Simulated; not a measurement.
## Computed energy against volume: hypothetical ZrPbO3 (space group R3c)

hypothetical ZrPbO₃ (space group R3c)

```
ZrPbO3
1.0
    2.92144     1.68669     4.80943
   -2.92144     1.68669     4.80943
    0.00000    -3.37338     4.80943
Pb Zr O
2 2 6
Direct
  0.71491   0.71491   0.71491
  0.21491   0.21491   0.21491
  0.98503   0.98503   0.98503
  0.48503   0.48503   0.48503
  0.79266   0.26501   0.69211
  0.26501   0.69211   0.79266
  0.69211   0.79266   0.26501
  0.29266   0.19211   0.76501
  0.19211   0.76501   0.29266
  0.76501   0.29266   0.19211
```

This relaxed cell (volume V₀) is scaled evenly in all directions, its shape held. The atoms relax within the cell's symmetry.

Calculation: PBEsol (plane waves to 420 eV, PAW, scalar-relativistic). k mesh 7×7×7 (Γ-centred), Fermi-Dirac smearing 0.05 eV. The energy includes the smearing's −TS. Stress and pressure are positive under compression. The relaxing atoms change the space group within the scan (R3m at V/V₀ = 1.064), so nothing is fitted. Spin-orbit coupling is left out, though Pb is heavy. ZrPbO3 is run without spin polarisation. ZrPbO3 was placed on the given prototype; in this space group it isn't among the measured cells at hand, so it is a hypothetical phase, unless it forms under other conditions; the measured ambient cells at hand have space group No. 55. ZrPbO3 was relaxed with its symmetry unable to fall. ΔE is measured from the relaxed starting cell.

| V/V₀ | ΔE (eV/atom) | P (GPa) |
|---|---|---|
| 0.840 | 0.2126 | 35.8 |
| 0.872 | 0.1254 | 25.9 |
| 0.904 | 0.0645 | 17.3 |
| 0.936 | 0.0260 | 10.1 |
| 0.968 | 0.0058 | 4.4 |
| 1.000 | 0.0000 | 0.0 |
| 1.032 | 0.0045 | -2.9 |
| 1.064 | 0.0155 | -5.0 |
| 1.096 | 0.0338 | -7.8 |
| 1.128 | 0.0592 | -10.0 |
| 1.160 | 0.0899 | -11.6 |

Read from the data:

```
Property                                         Value
--------------------------------------  --------------
Pressure at the smallest volume               35.8 GPa
Energy cost of the largest compression  212.6 meV/atom
Energy cost of the largest expansion     89.9 meV/atom
```

(Under strain, the slope of the energy per volume gives the stress and its curvature an elastic modulus.)
